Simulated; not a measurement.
**NbSi₂: field gradients at two levels of theory**

Cell: a structure deposited in the COD whose atoms were relaxed with PBE, the cell held.

Space group P6_222 (No. 180); a = 4.8190, c = 6.5920 Å, γ = 120.00°.

| site | Wyckoff | site symmetry | x | y | z |
| --- | --- | --- | --- | --- | --- |
| Nb | 3d | 222 | 0.5000 | 0.0000 | 0.5000 |
| Si | 6j | ..2 | 0.1591 | 0.3182 | 0.5000 |

One atom of each set is listed.

First run. The numbers come from a DFT calculation (PBE, plane waves and PAW, scalar-relativistic, 420 eV cutoff, Γ-centred 8×8×5 k-points, Fermi–Dirac smearing 0.05 eV).

| site | V_zz (10²¹ V/m²) | η |
| --- | --- | --- |
| Nb | 2.50 | 0.75 |
| Si | -2.75 | 0.52 |

Second run. The same atoms and settings, except that the functional is r2SCAN and the cutoff is 500 eV.

**Question.** Given the first result, estimate the second.

**Answer.** 

| site | V_zz | η | change of V_zz |
| --- | --- | --- | --- |
| Nb | 2.59 | 0.79 | +0.09 |
| Si | -2.68 | 0.53 | +0.07 |

The largest change of V_zz is on Nb, from 2.50 to 2.59. In per cent, |V_zz| changes by +4 on Nb, -2 on Si (all sites that start above 2).

The run finds no gap above 0.1 eV (a metal, or nearly one), so the gradients can move by 10 % or more with the k-mesh. Without spin–orbit coupling (the program notes it for Nb) the gradients can shift by some per cent, and by up to a factor of two, as the program warns.

Run times: of two timed runs behind this (inputs of 9 atoms), the shorter took 31 s of wall time and the longer 47 s, on one thread of Arm Neoverse V2. Launch command: `dft run input.yaml --threads 1 --pin off --max-ram 3072MiB --backend cpu --events-out ev --progress --plain --runs-dir out`. The hosts were shared, and the program was a development build.
